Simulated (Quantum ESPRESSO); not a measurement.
**Quadrupole interaction in C**

```
C
1.0
    1.23319     0.71198     8.28262
   -1.23319     0.71198     8.28262
    0.00000    -1.42397     8.28262
C
4
Direct
  0.91283   0.91283   0.91283
  0.08717   0.08717   0.08717
  0.24615   0.24615   0.24615
  0.75385   0.75385   0.75385
```
Geometry: a computed entry of the Materials Project; it was not checked against measured cells. It is C in R-3m; whether this form has been observed was not checked. Stability against distortions was not tested.

Convention: |Vzz| is the largest principal value, η_Q = (Vxx − Vyy)/Vzz, |C_Q| = |eQVzz/h|. Cores are frozen. Against all-electron runs on small test molecules, this scheme's |Vzz| missed by +9 % on C.

Task: What do the calculations give at each independent site (field gradients by the PAW reconstruction of the field gradient on a scalar-relativistic PBE ground state (a modified build of Quantum ESPRESSO, JTH datasets), 20 Ha, k-mesh 18×18×18 through Γ)?

Result: 
```tsv
site	site symmetry	Vzz (10²¹ V/m²)	η_Q	∣C_Q∣ (MHz)
C1 (atoms 1, 2)	3m	3.04	0.00	–
C2 (atoms 3, 4)	3m	3.04	0.00	–
```
